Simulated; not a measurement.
CdSiP2 (chalcopyrite, I-42d) under volume change, PBE in a plane-wave PAW code, shape and atoms relaxed at each volume.

```csv
V (Å³/atom),E − E(relaxed) (meV/atom),P (GPa),gap on the k-mesh (eV)
19.718,48.5,8.69,1.16
20.368,20.3,5.30,1.26
21.019,4.8,2.43,1.34
21.669,0.0,0.00,1.42
22.319,4.3,-2.06,1.49
22.969,16.3,-3.81,1.35
23.619,34.8,-5.27,1.15
```

What does a third-order Birch–Murnaghan fit give for V₀, B₀ and B′?

V₀ = 21.67 Å³/atom, B₀ = 74.4 GPa, B′ = 4.5.

The cell was relaxed with PBE under the symmetry of its start. Spin–orbit coupling is left out wherever it is not named.

Potentials: the later of the program's two PAW sets.
